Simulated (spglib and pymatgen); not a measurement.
Simulated powder pattern, Co Kα, λ = 1.79026 Å (kinematic, ideal powder, no thermal factors, no anomalous dispersion; the 14 strongest lines at most, above 1 %, up to 2θ = 90°):

```tsv
2θ (°)	I/Imax (%)
28.97	13
33.58	100
48.22	74
57.24	6.3
60.04	26
70.57	12
78.03	2.7
80.46	35
```

Task: Pick the candidate that matches the pattern.
(A) LaBr3, P6₃/m (No. 176), a = b = 8.0540 Å, c = 4.5103 Å, α = β = 90.00°, γ = 120.00°
(B) InAs, F-43m (No. 216), a = b = c = 6.1071 Å, α = β = γ = 90.00°
(C) LaCl3, P6₃/m (No. 176), a = b = 7.5440 Å, c = 4.3717 Å, α = β = 90.00°, γ = 120.00°
(D) LaAs, Fm-3m (No. 225), a = b = c = 6.1982 Å, α = β = γ = 90.00°

Result: D, LaAs, Fm-3m (No. 225), a = b = c = 6.1982 Å, α = β = γ = 90.00°

Other candidates: LaBr3, DFT-relaxed, Materials Project mp-23263; LaCl3, DFT-relaxed, Materials Project mp-22896; InAs, DFT-relaxed, Materials Project mp-20305.

Structure: Materials Project mp-708, relaxed with DFT. Worked out with spglib and pymatgen to 0.01 Å.
